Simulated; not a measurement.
A decomposition energy, worked out: TaRhN2

Level of theory: DFT PBE, scalar-relativistic, plane waves, PAW. All cells share a 420 eV cutoff and Γ-centred k meshes spaced at most about 0.3 Å⁻¹ (about 0.25 or finer for metals, 2π included). No spin polarisation.

Energies over the elements count from the elements' standard structures at the same level (N₂ as a molecule), with no fitted energy shifts.

Temperature and zero-point effects are left out. These runs have no spin–orbit coupling, which can matter for Ta.

A trial structure of TaRhN2 (reached from: ordered mixture on the cation sites of rock salt; relaxed: space group P4/mmm (No. 123), a = 3.137 Å, c = 4.312 Å) has a formation energy of -0.173 eV/atom. At its composition the lowest mixture among the elements and 6 reference phases computed alike (others may be missing) consists of these:

```csv
phase,source,ΔE_f (eV/atom)
Rh (solid),element,-0.001
N2 (gas),element,0.000
Ta3N5 (Cmcm),Materials Project,-1.039
```

The lowest database cell of Rh (-0.001) lies slightly below the reference, hence the non-zero entry.

**Question.** Write the balanced decomposition and find its energy per atom, per formula unit and per mole of formula units.

**Answer.** Balancing Ta, Rh and N gives 6 TaRhN2 → 6 Rh + N2 + 2 Ta3N5. The left side holds 24 atoms, and the products take 6/24 (Rh), 2/24 (N2) and 16/24 (Ta3N5) of them. The mixture therefore lies at 6/24 × (-0.001) + 2/24 × (0.000) + 16/24 × (-1.039) = -0.693 eV/atom. The reaction energy is -0.693 − (-0.173) = -0.520 eV/atom. Times 4 atoms that is -2.080 eV per TaRhN2, and times 96.485 it is -201 kJ per mole of TaRhN2. Decomposition is downhill, so the trial structure is unstable against this mixture. Entropy of the gas would favour the products further at finite temperature.
